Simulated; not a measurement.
## Formation energy of rocksalt-structured RaSe

Method: r²SCAN, scalar-relativistic; no spin polarisation; PAW, 600 eV, Γ-centred 6×6×6 mesh, 0.05 eV Gaussian smearing. The datasets are the program's generated set soft_2.

This is a trial structure made by placing the elements on a prototype's sites, so it needn't be the stable form.

The structure is cubic, space group Fm-3m (No. 225). Conventional cell: a = 6.848 Å, b = 6.848 Å, c = 6.848 Å, α = 90.00°, β = 90.00°, γ = 90.00°. Ra (site symmetry m-3m) has 6 Se at 3.42 Å as nearest neighbours. Se (site symmetry m-3m) has 6 Ra at 3.42 Å as nearest neighbours. (Neighbours are counted to 15 % beyond the shortest distance.)

The elements were computed in their standard states with the same datasets, cutoff and functional (metals past bismuth relaxed, though not below 94.5 % of their measured volumes, the rest of the way estimated from pressure and bulk modulus). Absolute energies hang on the potentials; compare differences alone.

Energy of the relaxed cell (2 atoms, smearing extrapolated to zero): -20850.049 eV. Elements, in eV/atom: Ra -15367.428, Se -5478.127.

Question: What is the formation energy?

Answer: [-20850.049 − (1 × -15367.428 + 1 × -5478.127)] / 2 = -2.25 eV/atom, or -217 kJ per mole of atoms.

The value is for 0 K, without zero-point energy. Uncorrected semilocal values for oxides, chalcogenides and halides often miss by tenths of an eV an atom. A negative value shows stability against the elements alone, not against other compounds or structures.

Bader charges against formal ones: Ra +1.48 (+2), Se −1.48 (−2). The cations give up 74 % of the formal charge; Bader charges stay under formal ones because the anions' density reaches into the cations' basins.

Formal charges Ra²⁺, Se²⁻ balance and leave closed shells on every ion, so a band insulator is expected, and the gap is 2.62 eV.

Semilocal functionals underestimate band gaps, commonly by a third or more. Scalar-relativistic only: spin–orbit splittings of the heavy atoms' levels are missing.

Run times: 6 of the runs behind this (r2SCAN single point; inputs of 2 atoms) took 5.3 to 20 s of wall time each (median 6.2 s), on 2 threads (processor not recorded). The program was a development build.
